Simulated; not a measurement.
Input file for the program:

Input:
```yaml
crystal:
  lattice:
    - [3.409952496, 0.0, 0.0]
    - [-1.704976248, 2.9238668191, 0.0]
    - [0.0, 0.0, 36.0]
  periodic: [true, true, false]
  atoms:
    - { symbol: O, position: [0.6666666667, 0.3333333333, 0.4331101684] }
    - { symbol: In, position: [0.0, 0.0, 0.4534446646] }
    - { symbol: O, position: [0.0, 0.0, 0.5088880927] }
    - { symbol: In, position: [0.3333333333, 0.6666666667, 0.5459392165] }
    - { symbol: O, position: [0.6666666667, 0.3333333333, 0.5668898316] }
kpoints:
  mp_grid: { grid: [12, 12, 1] }
hamiltonian:
  xc: r2scan
  dispersion: d4
  pseudopotentials: { kind: paw }
scf:
  occupations: { method: gaussian, width: 0.005 }
relax:
  f_tol: 0.005
  max_steps: 150
output:
  eigenvalues: true
  stress: true
  write_potential: true
  volumetric_format: []
```

Output (shortened):

```
WARN output.stress: scf.convergence.dr2_threshold = 2.5e-8 eV (the default of a walk held to its f_tol) is looser than the 5e-10 eV advised for a printed …
Pseudopotential: O, paw, valence charge 6
Pseudopotential: In, paw, valence charge 13
Functional definition: r2SCAN
Crystal: 5 atoms, lattice volume = 358.929 Å³
Basis set: ecut = 500 eV, 9151 PW (Γ), exchange–correlation on 100×100×1080 points (64 copies of the dense FFT grid, shifted against one another)
Bands: 27, of which v1, the nominal top of the filled ones, is band 22 counted from 1 (21 counted from 0)
Symmetry: 2 space group operations
Space group: Cm (ITA 8), of the structure as read, at distance tolerance 7.1e-5 Å
k-points: 43 of 144 (time reversal used)
SCF 1 converged in 8 iterations: F = -12929.616446 eV  dr2 = 1.73e-7
relax step   1: F+E_penalty+E_count = -12929.61644614 eV  Δ(F+E_penalty+E_count) = +0.000e0 eV  max|allowed force component| = 1.055e-1 eV/Å  Δτ_max = 0.0000 Å  (8 SCF iters, dr2 threshold 6.25e-7 eV, accepted)
Crystal: 5 atoms, lattice volume = 358.929 Å³
SCF 2 converged in 7 iterations: F = -12929.618322 eV  dr2 = 1.61e-7
relax step   2: F+E_penalty+E_count = -12929.61832191 eV  Δ(F+E_penalty+E_count) = -1.876e-3 eV  max|allowed force component| = 4.883e-2 eV/Å  Δτ_max = 0.0179 Å  (7 SCF iters, dr2 threshold 6.96e-7 eV, accepted)
Crystal: 5 atoms, lattice volume = 358.929 Å³
SCF 3 converged in 6 iterations: F = -12929.618601 eV  dr2 = 1.11e-7
relax step   3: F+E_penalty+E_count = -12929.61860125 eV  Δ(F+E_penalty+E_count) = -2.793e-4 eV  max|allowed force component| = 2.650e-2 eV/Å  Δτ_max = 0.0038 Å  (6 SCF iters, dr2 threshold 1.49e-7 eV, accepted)
Crystal: 5 atoms, lattice volume = 358.929 Å³
SCF 4 converged in 5 iterations: F = -12929.618661 eV  dr2 = 5.13e-8
relax step   4: F+E_penalty+E_count = -12929.61866146 eV  Δ(F+E_penalty+E_count) = -6.021e-5 eV  max|allowed force component| = 1.219e-2 eV/Å  Δτ_max = 0.0021 Å  (5 SCF iters, dr2 threshold 1.50e-7 eV, accepted)
Crystal: 5 atoms, lattice volume = 358.929 Å³
SCF 5 converged in 7 iterations: F = -12929.618699 eV  dr2 = 8.08e-9
relax step   5: F+E_penalty+E_count = -12929.61869895 eV  Δ(F+E_penalty+E_count) = -3.749e-5 eV  max|allowed force component| = 1.657e-3 eV/Å  Δτ_max = 0.0048 Å  (7 SCF iters, accepted)
Crystal: 5 atoms, lattice volume = 358.929 Å³
SCF 6 converged in 7 iterations: F = -12929.618710 eV  dr2 = 3.97e-9
relax step   6: F+E_penalty+E_count = -12929.61870987 eV  Δ(F+E_penalty+E_count) = -1.092e-5 eV  max|allowed force component| = 3.943e-3 eV/Å  Δτ_max = 0.0035 Å  (7 SCF iters, accepted)
Crystal: 5 atoms, lattice volume = 358.929 Å³
SCF 7 converged in 7 iterations: F = -12929.618739 eV  dr2 = 2.29e-8
the result that the run told at F = -12929.61870987 eV no longer stands …
relax step   7: F+E_penalty+E_count = -12929.61873881 eV  Δ(F+E_penalty+E_count) = -2.895e-5 eV  max|allowed force component| = 6.114e-3 eV/Å  Δτ_max = 0.0136 Å  (7 SCF iters, accepted)
Crystal: 5 atoms, lattice volume = 358.929 Å³
SCF 8 converged in 8 iterations: F = -12929.618755 eV  dr2 = 7.22e-9
relax step   8: F+E_penalty+E_count = -12929.61875508 eV  Δ(F+E_penalty+E_count) = -1.626e-5 eV  max|allowed force component| = 4.286e-3 eV/Å  Δτ_max = 0.0116 Å  (8 SCF iters, accepted)
Crystal: 5 atoms, lattice volume = 358.929 Å³
SCF 9 converged in 8 iterations: F = -12929.618757 eV  dr2 = 6.70e-9
the result that the run told at F = -12929.61875508 eV no longer stands …
relax step   9: F+E_penalty+E_count = -12929.61875746 eV  Δ(F+E_penalty+E_count) = -2.381e-6 eV  max|allowed force component| = 9.532e-3 eV/Å  Δτ_max = 0.0140 Å  (8 SCF iters, accepted)
Crystal: 5 atoms, lattice volume = 358.929 Å³
SCF 10 converged in 7 iterations: F = -12929.618764 eV  dr2 = 1.11e-8
relax step  10: F+E_penalty+E_count = -12929.61876382 eV  Δ(F+E_penalty+E_count) = -6.359e-6 eV  max|allowed force component| = 1.814e-3 eV/Å  Δτ_max = 0.0047 Å  (7 SCF iters, accepted)
Crystal: 5 atoms, lattice volume = 358.929 Å³
SCF 11 converged in 2 iterations: F = -12929.618764 eV  dr2 = 1.29e-8
WARN: The output density's exchange-correlation potential varies sharply where the density is thin …
SCF converged after 2 iterations
Free energy (F): -12929.618764 eV
Harris-Foulkes:  -12929.618764 eV  (|F-HF|=9.99e-9)
Internal energy: -12929.618764 eV  (E = F + TS)
E sigma→0 (E₀):  -12929.618764 eV
Fermi energy:    -6.619747 eV
--- Per-component energies (eV) ---
  E_band       = -724.694206
  E_kinetic    = 1015.769566
  E_local      = -124063.554391  (includes V_loc(G=0)·N_el)
  E_nonlocal   = 886.328567
  E_hartree    = 61339.743943
  E_xc         = -617.463631
  E_vxc        = -524.401784  (∫ρ·V_xc dr)
  E_paw        = -8860.107994  (= ΣΔE_a)
  E_vpaw       = -753.240842  (= ΣTr[D̂ρ^β])
  E_aug_tail   = 0.002960  (compensation charges beyond the density's cutoff)
  E_vtau       = 34.911383  (kinetic-family band-sum trace: ∫τ·v_τ [+ j·A + Jᵃ·Aᵃ] dr)
  E_ewald      = 57368.127430
  E_disp       = -0.300483  (pairwise vdW)
  E_core_change = 1.835269  (= ΣΔE_core)
  E_smearing   =  0.000000  (= −TS)
  E_closure    =  0.000000  (closes the sum)
  Σ components = -12929.618764   (vs F -12929.618764, Δ=0.00e0)
--- Forces (eV/Å), atoms counted from 1 ---
  atom   1  O      0.00000000     0.00094714    -0.00052214
  atom   2  In     0.00000000    -0.00097722     0.00170257
  atom   3  O      0.00000000     0.00063540     0.00169585
  atom   4  In     0.00000000    -0.00075787    -0.00160536
  atom   5  O      0.00000000     0.00016185    -0.00129284
  max |Σ_I F_I| component: 2.19e-5 eV/Å
--- 2D stress c σ (N/m, compression-positive) ---
       -1.379850       0.000000       0.000000
        0.000000      -0.824939       0.000000
        0.000000       0.000000       0.000000
  P = ½ c Tr σ = -1.1024 N/m
--- Band table (eV; the first three rows and the last of 43) ---
  k-point 0: bands = ["-26.7951", "-25.3633", "-24.1186", "-21.5024", "-21.4845", "-20.9764", "-20.9704", "-20.6919", "-19.5228", "-19.5097", "-19.1871", "-19.1444", "-19.1411", "-12.2025", "-9.5881", "-9.5770", "-9.5116", "-7.9964", "-7.9961", "-7.8310", …
  k-point 1: bands = ["-26.7825", "-25.3330", "-24.1318", "-21.4780", "-21.4592", "-20.9930", "-20.9726", "-20.6749", "-19.5009", "-19.4851", "-19.1846", "-19.1421", "-19.1021", "-12.1651", "-9.8601", "-9.6604", "-9.5886", "-8.3789", "-8.0622", "-7.5574", …
  k-point 2: bands = ["-26.7500", "-25.2522", "-24.1642", "-21.4116", "-21.3836", "-21.0260", "-20.9773", "-20.6303", "-19.4445", "-19.4269", "-19.2010", "-19.1401", "-18.9562", "-12.1110", "-10.4480", "-9.8575", "-9.8566", "-8.7719", "-8.2490", "-7.8891", …
  k-point 42: bands = ["-26.6443", "-24.9954", "-24.2039", "-21.2436", "-21.1343", "-21.0423", "-20.7888", "-20.3491", "-19.2757", "-19.2499", "-19.2112", "-19.0356", "-18.3592", "-13.0044", "-11.6114", "-11.0174", "-10.4581", "-9.7092", "-9.3987", "-8.4613", …
  ° read free of the cell's end (the report's vacuum.weakly_bound_levels)
--- Relaxed structure (10 steps of the walk, 10 accepted, 0 SCFs on fresh bases) ---
  F+E_penalty+E_count = -12929.61876382 eV   max|allowed force component| = 1.814e-3 eV/Å
  cell:  # Å, volume = 358.9289 Å³
    - [3.409952496, 0.0, 0.0]
    - [-1.704976248, 2.9238668191, 0.0]
    - [0.0, 0.0, 36.0]
  atoms:
    - { symbol: O, position: [0.6567538119677573, 0.3135076239355148, 0.43353641250611974] }
    - { symbol: In, position: [-0.00912835230315912, -0.018256704606318237, 0.4535090466827445] }
    - { symbol: O, position: [0.007446409469325153, 0.014892818938650302, 0.5089038604967994] }
    - { symbol: In, position: [0.3385763946951645, 0.677152789390329, 0.545822162321607] }
    - { symbol: O, position: [0.673018402820912, 0.34603680564182415, 0.5665004917927295] }
```

Cost: very roughly 17 core-minutes on shared cores.

This run is a variant of the relaxed cell: strain +1 % along x, +0 % along y, atoms relaxed.

The layer was typed in or built on a layer type; whether it exists free-standing was not checked. The strained cell keeps its size and symmetry.

Potentials: the later of the program's two PAW sets.

The program is a plane-wave DFT code.
